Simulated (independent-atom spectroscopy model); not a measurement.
Calculated for a thin film: kinematic factor at the mean atomic weight, Rutherford cross section in the laboratory frame with L'Ecuyer screening, area = atoms × cross section. Energy loss, isotope splitting and nuclear resonances are left out, resolution is ideal, and atoms about as light as the ion give no peak. Conditions: 1 MeV ⁴He ions, scattering angle 170°.

Question: Which composition gives this spectrum?

```
energy (keV)  relative intensity
         784                30.4
         854                83.9
         878               100.0
```

In this model the signal per atom, relative to the largest, is 0.348 for the peak at 784, 0.746 for the peak at 854, 1.00 for the peak at 878.

A. Zn₇Sb₈Ru₉
B. Zn₁₄Sb₇Ru₁₈
C. Zn₁₁SbRu₃
D. Zn₁₄Sb₉Ru₈

Answer: A. Assignments: 784 Zn, 854 Ru, 878 Sb. Intensity over signal per atom gives Zn 30.4/0.348 ≈ 88, Ru 83.9/0.746 ≈ 110, Sb 100.0/1.00 ≈ 100, in the ratio 7 : 9 : 8.
